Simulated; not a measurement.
## Ca₂NiTeO₆ single point

input.yaml

```yaml
crystal:
  lattice:
    - [2.75599715, 1.59117304, 4.49904607]
    - [-2.75599715, 1.59117304, 4.49904607]
    - [0.0, -3.18235508, 4.49904607]
  atoms:
    - { symbol: Ni, position: [0.0, 0.0, 0.0] }
    - { symbol: Ca, position: [0.25004, 0.25004, 0.25004] }
    - { symbol: Ca, position: [0.74996, 0.74996, 0.74996] }
    - { symbol: Te, position: [0.5, 0.5, 0.5] }
    - { symbol: O, position: [0.7347, 0.7347, 0.2654] }
    - { symbol: O, position: [0.2654, 0.7347, 0.7347] }
    - { symbol: O, position: [0.7347, 0.2654, 0.7347] }
    - { symbol: O, position: [0.7346, 0.2653, 0.2653] }
    - { symbol: O, position: [0.2653, 0.2653, 0.7346] }
    - { symbol: O, position: [0.2653, 0.7346, 0.2653] }
  symmetry: { tolerance: 0.0003 }
kpoints:
  mp_grid: { grid: [7, 7, 7], shift: [0, 0, 0] }
  band_path:
    path:
      - [0.0, 0.0, 0.0]
      - [0.5, 0.5, 0.5]
      - [0.7499452, 0.2500548, 0.5]
      - [0.5, -0.2500548, 0.2500548]
      - [0.5, 0.0, 0.0]
      - [0.0, 0.0, 0.0]
      - [0.3750274, -0.3750274, 0.0]
      - [0.6249726, 0.0, 0.3750274]
      - [0.5, 0.0, 0.5]
      - [0.0, 0.0, 0.0]
    npoints: 6
magnetization:
  spin_polarized: false
scf:
  occupations: { method: fermi_dirac, width: 0.0698 }
  lower_state_search: "off"
  max_iter: 200
hamiltonian:
  pseudopotentials: { kind: paw }
  xc: r2scan
basis:
  ecutwfc: 500
  fft_grid_basis: typed
output:
  forces: true
  stress: true
  eigenvalues: true
  bader: true
  populations: true
  elf: true
  write_potential: true
  volumetric_format: npy
  dos:
    e_range: [-12, 8]
    de: 0.05
    projected: { site_lists: { Ca: [Ca], Ni: [Ni], O: [O], Te: [Te] } }
checkpoint:
  read: saved_state
```

The run starts from an earlier solution of this cell. 

Excerpt of what it printed:

```
Warning: crystal.lattice misses the space group found at crystal.symmetry.tolerance 3.0e-4 in a digit that the deck types, which is why this is a warning: making the lattice exact moves one of its numbers by a whole unit of that number's last typed decimal, or more. The operation that it misses by the most changes a squared length by the fraction 1.21e-6.
Pseudopotentials: kind: paw
Pseudopotential: Ni, paw, valence charge 18, recommended cutoff 500 eV (meta_gga), Ni.paw
Pseudopotential: Ca, paw, valence charge 10, recommended cutoff 500 eV (meta_gga), Ca.paw
Pseudopotential: Te, paw, valence charge 16, recommended cutoff 500 eV (meta_gga), Te.paw
Pseudopotential: O, paw, valence charge 6, recommended cutoff 500 eV (meta_gga), O.paw
Functional definition: r2SCAN
  exchange = r2scan_x(k0 = k0, k1 = k1, a1 = a1)
  correlation = r2scan_c
Crystal: 10 atoms, lattice volume = 118.377 Å³
Basis set: ecut = 500 eV, 2975 PW (Γ), exchange–correlation on 180×180×180 points (64 copies of the dense FFT grid, shifted against one another)
Bands: 55, of which v1, the nominal top of the filled ones, is band 45 counted from 1 (44 counted from 0)
Symmetry: 12 space group operations
Space group: R-3m (ITA 166), of the structure as read, at distance tolerance 1.5e-3 Å
k-points: 44 of 343
Initial density: read from a saved state, or passed on in memory by an earlier SCF of this step, an earlier step, the calling program or the single point that the run made first
Functional: x = r2scan, c = r2scan; τ floored in thin density (d = 2e-4 eV/Å³)
Free energy (F): -19897.5507 eV
Harris-Foulkes:  -19897.5507 eV  (|F-HF|=5.45e-8)
Internal energy: -19897.4871 eV  (E = F + TS)
E sigma→0 (E₀):  -19897.5189 eV
Entropy (-TS):   -0.0636 eV (-6.362 meV/atom)
Fermi energy:    11.0559 eV
--- Per-component energies (eV) ---
  E_band       = -891.6816
  E_kinetic    = 2089.6687
  E_local      = -9043.2506  (includes V_loc(G=0)·N_el)
  E_nonlocal   = 753.3389
  E_hartree    = 3900.3679
  E_xc         = -910.2366
  E_vxc        = -1253.5824  (∫ρ·V_xc dr)
  E_paw        = -9032.8711  (= ΣΔE_a)
  E_vpaw       = -1317.9821  (= ΣTr[D̂ρ^β])
  E_aug_tail   = 0.0060  (compensation charges beyond the density's cutoff)
  E_vtau       = 79.3928  (kinetic-family band-sum trace: ∫τ·v_τ [+ j·A + Jᵃ·Aᵃ] dr)
  E_ewald      = -7653.8622
  E_core_change = -0.6482  (= ΣΔE_core)
  E_smearing   = -0.0636  (= −TS)
--- Forces (eV/Å), atoms counted from 1 ---
  atom   1  Ni     0.0000     0.0000     0.0000
  atom   2  Ca     0.0000     0.0000     0.0015
  atom   3  Ca     0.0000     0.0000    -0.0015
  atom   4  Te     0.0000     0.0000     0.0000
  atom   5  O      0.0000     2.9278     2.0678
  atom   6  O     -2.5356    -1.4639     2.0678
  atom   7  O      2.5356    -1.4639     2.0678
  atom   8  O      2.5356     1.4639    -2.0678
  atom   9  O      0.0000    -2.9278    -2.0678
  atom  10  O     -2.5356     1.4639    -2.0678
--- Stress (GPa, compression-positive) ---
        6.5668       0.0000       0.0000
        0.0000       6.5668       0.0000
        0.0000       0.0000       6.6016
  P = ⅓ Tr σ = 6.5784 GPa (65.784 kbar)
--- Bader charges: 10 sites ---
  site symbol  charge [e]  shift [e]
     0     Ni      1.2526     0.0047
     1     Ca      1.6642     0.0001
     2     Ca      1.6642     0.0001
     3     Te      3.6754     0.0352
     4      O     -1.3761     0.0067
     5      O     -1.3761     0.0067
     6      O     -1.3761     0.0067
     7      O     -1.3761     0.0067
     8      O     -1.3761     0.0067
     9      O     -1.3761     0.0067
```

Origin: a known structure type with other elements, at an estimated volume, so it need not be a known compound. Caveats: no spin polarisation, so a magnetic state may lie lower; atoms or cell far from equilibrium.

Run time: the run behind this (10 atoms in its input) took 2.1 min (wall time) on one thread (processor not recorded). The program was a development build.
